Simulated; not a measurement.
An input:

Input:
```yaml
crystal:
  lattice:
    - [2.1293648598, 1.2293852205, 0.0]
    - [-2.1293648598, 1.2293852205, 0.0]
    - [-1.4134311922, 0.0, 3.6633567758]
  atoms:
    - { symbol: C, position: [0.8333428639, 0.1666571361, 0.0000300597] }
    - { symbol: C, position: [0.1666571361, 0.8333428639, 0.9999699402] }
kpoints:
  mp_grid: { grid: [19, 19, 11] }
  band_path:
    path:
      - [[0.0, 0.0, 0.0], [0.3457380546, 0.3457380546, 0.0]]  # Γ-C
      - [[-0.3457380546, 0.6542619454, 0.0], [-0.5, 0.5, 0.0], [0.0, 0.0, 0.0], [-0.5, 0.5, 0.5], [-0.3083603924, 0.6916396076, 0.5]]  # C_2-Y_2-Γ-M_2-D
      - [[0.3083603924, 0.3083603924, 0.5], [0.0, 0.0, 0.5], [0.0, 0.0, 0.0]]  # D_2-A-Γ
      - [[0.0, 0.5, 0.5], [0.0, 0.0, 0.0], [0.0, 0.5, 0.0]]  # L_2-Γ-V_2
    npoints: 12
basis: { xc_grid: 2 }
hamiltonian:
  xc: pbesol
  pseudopotentials: { kind: paw }
scf:
  n_extra_bands: 8
  convergence: { dr2_threshold: 0.0000000001 }
  occupations: { method: gaussian, width: 0.05 }
checkpoint: { write: metal.run }
output:
  forces: true
  stress: true
  eigenvalues: true
  cutoff_correction: 700 eV
  dos:
    e_range: [-15.0, 12.0]
    de: 0.05
    nscf_kmesh: { grid: [29, 29, 17] }
    projected: { site_lists: { cell: [C] } }
```

### Question
How many symmetry operations and irreducible k-points will the run report?

### Answer
4 operations, 1050 of 3971 k-points.

### Question
With a cutoff of 420 eV, how many plane waves at Γ?

### Answer
367.

It took around 80 core-seconds (rough) on shared server cores.

Space group R-3m (rhombohedral graphite), run in a slightly distorted cell of C2/m symmetry. The workflow started from a Materials Project entry (that database holds measured and hypothetical structures alike); the Crystallography Open Database files this formula in space group No. 166, but the cells were not matched. It is not the phase usual at ambient conditions (space group No. 194, 227). The PBEsol relaxation kept the symmetry of its start; whether a distortion lowers the energy is not shown. A crystal of weakly bound layers computed without a dispersion correction: the cell and the soft elastic constants depend strongly on that. Point labels and valley counts follow the cell and symmetry of the run, lower than the named group.

Potentials: the later of the program's two PAW sets.

The program is a plane-wave DFT code.
